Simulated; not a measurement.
AlRu (rock salt) was relaxed and computed twice (plane waves, PAW), once with PBE and once with PBEsol.

```tsv
	run 1	run 2
cell	a = b = c = 4.930 Å, α = β = γ = 90.00°	a = 4.9817 Å, b = 4.9817 Å, c = 4.9817 Å, α = 90.00°, β = 90.00°, γ = 90.00°
ΔH_f (eV/atom)	0.22	0.15
B₀ by P(V) fit (GPa)	156	144
```

### Question
Which run used which functional?

### Answer
Run 1 is PBEsol, run 2 is PBE.

Typed or built starts, not in the databases checked: AlRu, rock salt. Rock-salt AlRu is hypothetical (the real compound has the CsCl structure) and is unstable against the elements with both functionals. All cells were relaxed under the symmetry of their starts (and spin orders); stability against distortions was not tested throughout. Named crystals with no word on spin ran without spin polarisation. Scalar-relativistic: spin–orbit coupling is off unless named, which matters more the heavier the elements.

Potentials: the earlier of the program's two PAW sets. The files were generated under PBE; for other functionals the program regenerates the frozen cores, and for LDA and PBEsol the local potential too.

The program is a plane-wave DFT code.

Formation energies count from the lowest solids of the elements computed at the same level, not from gases.
